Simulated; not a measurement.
Values for one crystal, relaxed and computed with PBE+D3(BJ) in a plane-wave PAW code; other levels are named.

* **Volume per atom**: 25.84 Å³
* **Electronic character**: metallic (no gap)
* **Bulk modulus (Birch–Murnaghan fit)**: 33.3 GPa
* **Pressure derivative B′**: 9.6
* **Formation energy from the elements (no fitted shifts)**: 0.055 eV/atom
* **Density of states at the Fermi level**: 0.65 states/eV per atom (mean over ±0.08 eV)

Q: Which compound is it?
(A) ReTe2, R-3m (Re on 3a, Te on 6c)
(B) Si12W, P6/mmm (W on 1a, Si on 12n)
(C) TeW, P6_3/m (W on 6h, Te on 6h)
(D) HfTe2, R-3m (Hf on 3a, Te on 6c)

A: C, TeW, P6_3/m (W on 6h, Te on 6h)

The start of the workflow was typed in or built on a structure type; neither database checked (COD, Materials Project) lists it. Its standing as an ambient phase is unchecked. The PBE+D3(BJ) relaxation kept the symmetry of its start; whether a distortion lowers the energy is not shown. The run is not spin-polarised. The references are the lowest solids computed at this level, not always the standard phases. Spin–orbit coupling is left out wherever it is not named.

Potentials: the earlier of the program's two PAW sets.
